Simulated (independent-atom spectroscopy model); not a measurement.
Simulated primary fluorescence of a thick homogeneous sample (Sherman equation, xraylib cascade cross sections); no secondary enhancement or detector response. Only a fixed set of main lines is modelled (Kα, Kβ; from Sc Lℓ, Lη, Lα, Lβ1-4,6,15, Lγ1-3; from Gd Mα and Mβ, which are rough), and Siegbahn partners within 80 eV are merged at their weighted mean. Lines under 1 keV or 0.3 % are left out. Conditions: 8.048 keV photons, incidence 45°, take-off 45° from the surface.

Question: Which composition gives this spectrum?

```csv
energy (keV),relative intensity
1.645,2.5
1.699,0.71
3.335,3.0
3.606,1.4
3.768,100.0
4.029,61.1
4.101,25.0
4.173,0.94
4.302,16.7
4.572,6.6
4.829,3.7
```

A. HfTe₃
B. Hf₃Te₂
C. Hf₅Te₄
D. Hf₂Te

Answer: A. Assignments: 1.645 Hf Mα1,2, 1.699 Hf Mβ, 3.335 Te Lℓ, 3.606 Te Lη, 3.768 Te Lα1,2, 4.029 Te Lβ1, 4.101 Te Lβ3,4, 4.173 Te Lβ6, 4.302 Te Lβ2,15, 4.572 Te Lγ1, 4.829 Te Lγ2,3. In a thick sample the intensity ratios also depend on absorption in the matrix, so the composition follows only by matching a full calculation.
